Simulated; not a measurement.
Input:

Input:
```yaml
crystal:
  lattice:
    - [2.4559332381, 0.0, 0.0]
    - [-1.2279666191, 2.1269005742, 0.0]
    - [0.0, 0.0, 3.9677717099]
  atoms:
    - { symbol: Co, position: [0.6666666667, 0.3333333333, 0.25] }
    - { symbol: Co, position: [0.3333333333, 0.6666666667, 0.75] }
kpoints:
  mp_grid: { grid: [19, 19, 10] }
  band_path:
    path:
      - [[0.0, 0.0, 0.0], [0.5, 0.0, 0.0], [0.3333333333, 0.3333333333, 0.0], [0.0, 0.0, 0.0], [0.0, 0.0, 0.5], [0.5, 0.0, 0.5], [0.3333333333, 0.3333333333, 0.5], [0.0, 0.0, 0.5]]  # Γ-M-K-Γ-A-L-H-A
      - [[0.5, 0.0, 0.5], [0.5, 0.0, 0.0]]  # L-M
      - [[0.3333333333, 0.3333333333, 0.5], [0.3333333333, 0.3333333333, 0.0]]  # H-K
    npoints: 12
basis: { xc_grid: 2 }
hamiltonian:
  xc: pbesol
  pseudopotentials: { paw: { folder: ./paw }, kind: paw }
magnetization: { spin_polarized: true }
scf:
  n_extra_bands: 10
  convergence: { dr2_threshold: 0.0000000001 }
  occupations: { method: gaussian, width: 0.1 }
checkpoint: { write: metal.run }
output:
  forces: true
  stress: true
  eigenvalues: true
  cutoff_correction: 700 eV
  dos:
    e_range: [-15.0, 12.0]
    de: 0.05
    nscf_kmesh: { grid: [29, 29, 16] }
    projected: { site_lists: { cell: [Co] } }
```

Output (shortened):

```
Pseudopotential: Co, paw, valence charge 17
Functional definition: PBEsol
Crystal: 2 atoms, lattice volume = 20.726 Å³
Basis set: ecut = 420 eV, 391 PW (Γ), exchange–correlation on 36×36×54 points (8 copies of the dense FFT grid, shifted against one another)
Bands: 27, of which v1, the nominal top of the filled ones, is band 17 counted from 1 (16 counted from 0)
Symmetry: 24 space group operations
Space group: P63/mmc (ITA 194), of the structure as read, at distance tolerance 2.7e-5 Å
k-points: 240 of 3610
Started spin-polarised, with moments on both sites (values left out here and in the input); ended ferromagnetic
SCF iter   1: F=—  HF=-10185.736077 eV  |F-HF|=—  |Δ(HF+E_count)|=         —  Δρ=1.17e-1 (↑3.59e-2 ↓1.17e-1)  dr2=3.15e0  dr2_m=3.26e-1  M=3.234 μB ∫|m|=3.363 μB  β_m=0.30  ethr=3.10e-3  ⟨swp⟩=5.4  Hψ=55580  notcnv=0  defer=44
Mixer restart at iter 1: flushing history
preconditioner: auto → none
SCF iter   2: F=—  HF=-10184.459033 eV  |F-HF|=—  |Δ(HF+E_count)|=    1.28e0  Δρ=4.76e-2 (↑4.43e-2 ↓4.76e-2)  dr2=9.11e-2  dr2_m=3.63e-1  M=3.349 μB ∫|m|=3.520 μB  β_m=0.34  ethr=3.10e-3  ⟨swp⟩=3.3  Hψ=25982  notcnv=0  defer=1922
SCF iter   3: F=—  HF=-10185.011290 eV  |F-HF|=—  |Δ(HF+E_count)|=   5.52e-1  Δρ=4.26e-2 (↑4.26e-2 ↓1.51e-2)  dr2=7.23e-2  dr2_m=1.41e-1  M=3.301 μB ∫|m|=3.505 μB  β_m=0.62  ethr=2.68e-4  ⟨swp⟩=2.3  Hψ=18017  notcnv=0  defer=1924
SCF iter   4: F=—  HF=-10185.885660 eV  |F-HF|=—  |Δ(HF+E_count)|=   8.74e-1  Δρ=2.17e-2 (↑2.17e-2 ↓1.31e-2)  dr2=1.47e-1  dr2_m=3.74e-3  M=3.195 μB ∫|m|=3.443 μB  β_m=0.81  ethr=2.13e-4  ⟨swp⟩=2.8  Hψ=22566  notcnv=0  defer=1927
SCF iter   5: F=—  HF=-10185.998663 eV  |F-HF|=—  |Δ(HF+E_count)|=   1.13e-1  Δρ=3.19e-3 (↑3.19e-3 ↓3.10e-3)  dr2=4.32e-3  dr2_m=1.35e-5  M=3.126 μB ∫|m|=3.396 μB  β_m=0.78  ethr=2.13e-4  ⟨swp⟩=2.7  Hψ=22625  notcnv=0  defer=1894
SCF iter   6: F=—  HF=-10185.998788 eV  |F-HF|=—  |Δ(HF+E_count)|=   1.25e-4  Δρ=2.75e-4 (↑2.75e-4 ↓1.84e-4)  dr2=1.28e-5  dr2_m=6.26e-6  M=3.131 μB ∫|m|=3.403 μB  β_m=0.89  ethr=1.27e-5  ⟨swp⟩=2.4  Hψ=19334  notcnv=0  defer=1873
SCF iter   7: F=—  HF=-10185.998897 eV  |F-HF|=—  |Δ(HF+E_count)|=   1.08e-4  Δρ=1.12e-4 (↑1.12e-4 ↓3.95e-5)  dr2=2.64e-6  dr2_m=3.19e-7  M=3.130 μB ∫|m|=3.403 μB  β_m=0.88  ethr=3.77e-8  ⟨swp⟩=2.1  Hψ=20439  notcnv=0  defer=1873
SCF iter   8: F=—  HF=-10185.998898 eV  |F-HF|=—  |Δ(HF+E_count)|=   1.83e-6  Δρ=3.24e-5 (↑3.58e-6 ↓3.24e-5)  dr2=1.45e-7  dr2_m=5.03e-8  M=3.129 μB ∫|m|=3.403 μB  β_m=0.92  ethr=7.78e-9  ⟨swp⟩=2.1  Hψ=17482  notcnv=0  defer=1872
SCF iter  12: F=-10185.998898 eV  HF=-10185.998898 eV  |F-HF|=1.82e-12  |Δ(HF+E_count)|=  3.64e-12  Δρ=6.60e-8 (↑3.43e-8 ↓6.60e-8)  dr2=1.17e-12  dr2_m=5.08e-14  M=3.129 μB ∫|m|=3.403 μB  ethr=1.00e-12  ⟨swp⟩=7.2  Hψ=61556  notcnv=0
SCF 1 converged in 12 iterations: F = -10185.998898 eV  dr2 = 1.17e-12
NSCF: frozen V_eff on 111 k-points
NSCF: frozen V_eff on 765 k-points
SCF converged after 12 iterations
Magnetization: 3.1295 μB (18.5647 up, 15.4353 down)
Absolute magnetization: 3.4074 μB (∫|ρ↑−ρ↓|, with the PAW one-centre terms)
Spin contamination: 0.0452 ħ² per cell (⟨S²⟩ above its minimum at these occupations)
Per-site moments (μB) at R_I (Å): [(1.6283703469334874, 1.005886059145756), (1.6283703469334878, 1.005886059145756)]
Free energy (F): -10185.998898 eV
Harris-Foulkes:  -10185.998898 eV  (|F-HF|=1.82e-12)
Internal energy: -10185.989961 eV  (E = F + TS)
E sigma→0 (E₀):  -10185.994430 eV
Entropy (-TS):   -0.008937 eV (-4.469 meV/atom)
Estimated correction to a cutoff of 700 eV: -0.005992 eV
Fermi energy:    19.561376 eV
--- Per-component energies (eV) ---
  E_band       = -456.998057
  E_kinetic    = 585.748142
  E_local      = -5167.994868  (includes V_loc(G=0)·N_el)
  E_nonlocal   = 870.956510
  E_hartree    = 2298.041047
  E_xc         = -184.603011
  E_vxc        = -238.506010  (∫ρ·V_xc dr)
  E_paw        = -3075.748775  (= ΣΔE_a)
  E_vpaw       = -1103.283782  (= ΣTr[D̂ρ^β])
  E_aug_tail   = -0.000039  (compensation charges beyond the density's cutoff)
  E_ewald      = -5512.765807
  E_core_change = 0.376839  (= ΣΔE_core)
  E_smearing   = -0.008937  (= −TS)
  E_closure    =  0.000000  (closes the sum)
  Σ components = -10185.998898   (vs F -10185.998898, Δ=0.00e0)
  [band-id]    e_kinetic+e_local+e_nonlocal+2·e_hartree+e_vxc+e_vpaw+e_augmentation_tail = -456.997953   (vs E_band -456.998057, Δ=1.05e-4)
--- Forces (eV/Å), atoms counted from 1 ---
  atom   1  Co     0.00000000     0.00000000     0.00000000
  atom   2  Co     0.00000000     0.00000000     0.00000000
  max |Σ_I F_I| component: 4.63e-18 eV/Å
--- Stress (GPa, compression-positive) ---
        0.004986       0.000000       0.000000
        0.000000       0.004986       0.000000
        0.000000       0.000000       0.008979
  P = ⅓ Tr σ = 0.0063 GPa (0.063 kbar)
--- Band table (eV; the first three rows and the last of 480) ---
  k-point 0 ↑: bands = ["-76.1908", "-76.1195", "-39.7594", "-39.4242", "-39.4242", "-39.3675", "-39.3675", "-39.3658", "10.2204", "14.1476", "16.9006", "16.9192", "16.9192", "17.2644", "17.2644", "17.6423", "17.6423", "18.8485", "18.8485", "19.3282", …
  k-point 1 ↑: bands = ["-76.1890", "-76.1212", "-39.7499", "-39.4229", "-39.4229", "-39.3756", "-39.3689", "-39.3689", "10.3254", "14.1273", "16.8713", "16.8877", "16.8877", "17.2336", "17.2336", "17.7132", "17.7132", "18.8435", "18.8435", "18.9240", …
  k-point 2 ↑: bands = ["-76.1840", "-76.1263", "-39.7224", "-39.4188", "-39.4188", "-39.4040", "-39.3729", "-39.3729", "10.6357", "14.0355", "16.7901", "16.8294", "16.8294", "17.1513", "17.1513", "17.8858", "17.8858", "18.0529", "18.8209", "18.8209", …
  k-point 239 ↓: bands = ["-74.1204", "-74.1204", "-37.7592", "-37.7592", "-37.6655", "-37.6655", "-37.4960", "-37.4960", "16.5885", "16.5885", "16.9910", "16.9910", "17.6790", "17.6790", "19.3413", "19.3413", "20.7193", "20.7193", "25.8332", "25.8332", …
```

Cost: very roughly 40 core-seconds on shared cores.

Space group P6_3/mmc (hcp (Mg type)). The cell was relaxed with PBEsol under the symmetry of its start. The final state is ferromagnetic, chosen from 5 collinear starts compared on coarse meshes (ties went to the first, and starts can fall back to one state), not a proven ground state. Textbook magnetic order: ferromagnetic.

Potentials: the earlier of the program's two PAW sets. The files were generated under PBE; for other functionals the program regenerates the frozen cores, and for LDA and PBEsol the local potential too.

The program is a plane-wave DFT code.
